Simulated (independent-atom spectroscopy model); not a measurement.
## Angle-resolved photoemission from 0.33 nm CeO₂ on SiO₂

Simulated: angle-resolved photoelectron peak ratio of a uniform film on a substrate, with effective attenuation lengths from TPP-2M inelastic mean free paths (nominal band gaps) corrected for elastic scattering by the single-scattering albedo, Dirac-Hartree-Slater cross sections, magic-angle geometry in the dipole approximation. Angles are from the surface normal. Film CeO₂ (7.14 g/cm³) on SiO₂ (2.2 g/cm³), photon energy 1486.7 eV, peaks Ce 3d5/2 (film) and Si 2s (substrate).

Attenuation lengths: 0.950 nm for the film peak in the film, 1.81 nm for the substrate peak in the film and 3.46 nm in the substrate.

The ratio is R = R∞·[1 − exp(−d/(L_f cos θ))]/exp(−d/(L_s cos θ)), with L_f and L_s the first two lengths and R∞ = 9.686 the ratio of the bulk signals, which holds the third.

| emission angle (°) | film/substrate ratio |
| --- | --- |
| 0 | 3.41 |
| 10 | 3.46 |
| 20 | 3.63 |
| 30 | 3.95 |
| 40 | 4.48 |
| 45 | 4.87 |
| 50 | 5.37 |
| 55 | 6.05 |
